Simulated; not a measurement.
YbAl2Ni: Ba on a Yb site

All numbers are calculated (PBEsol, no spin polarisation, no spin-orbit coupling; PAW set soft_2, 420 eV, k-mesh 3×3×3), not measured.

The relaxed host crystal (no gap at this level of theory):

```cif
data_structure
_symmetry_space_group_name_H-M 'P 1'
_symmetry_Int_Tables_number 1
_cell_length_a 5.3085
_cell_length_b 5.3085
_cell_length_c 6.9756
_cell_angle_alpha 90.000
_cell_angle_beta 90.000
_cell_angle_gamma 135.729
_cell_volume 137.22
loop_
_atom_site_label
_atom_site_type_symbol
_atom_site_fract_x
_atom_site_fract_y
_atom_site_fract_z
_atom_site_occupancy
Yb1 Yb 0.55759 0.44241 0.75000 1
Yb2 Yb 0.44241 0.55759 0.25000 1
Al1 Al 0.84221 0.15779 0.55487 1
Al2 Al 0.15779 0.84221 0.05487 1
Al3 Al 0.15779 0.84221 0.44513 1
Al4 Al 0.84221 0.15779 0.94513 1
Ni1 Ni 0.28082 0.71918 0.75000 1
Ni2 Ni 0.71918 0.28082 0.25000 1
```

Supercell of 24 atoms, rows of the matrix [[0,0,-1],[2,1,0],[-1,-2,0]] times the cell vectors; Ba on a Yb site at (0.558, 0.442, 0.750) in fractions of the cell above. Atoms are relaxed at the host's cell, from a start shaken by 0.05 Å near the defect. The cell loses 1 of its 6 Yb, so this is a heavily doped crystal.

Distances from the Ba atom (Å), by shell of the perfect crystal:

| shell | perfect crystal | relaxed, charge 0 |
| --- | --- | --- |
| 1 Ni | 2.72 | 2.77 |
| 2 Ni | 2.97 | 3.05 |
| 6 Al | 3.09 (3.08 to 3.11) | 3.19 (3.15 to 3.27) |
| 4 Al | 3.22 | 3.26 |

```
charge  gap of the cell on the mesh (eV)
     0                              0.00
```

Formation energy of the neutral defect: 1.61 eV, taking atoms from and to the elements' standard states (no corrections for gases), so it belongs to those chemical potentials alone.

Caveats: 4f shell without a U, which puts 4f levels too near the Fermi level; a metal with Cr, Mn, Fe, Co or Ni was run without spin, and may be magnetic; small supercell, so energies and levels can be off by tenths of an eV; one random start near the defect, so other minima are possible.

Wall-clock times, where recorded: PBEsol single point (24 atoms), 6.5 s; PBEsol cell relaxation (8 atoms), 42 s; PBEsol relaxation (24 atoms), 2.2 min. They ran on 8 threads of Arm Neoverse V2. Launch command: `dft run input.yaml --threads 8 --pin off --max-ram 14336MiB --backend cpu --events-out ev --progress --plain --runs-dir out`. Each time covers all that its run computed. The machines were shared with other jobs. The program was a development build.
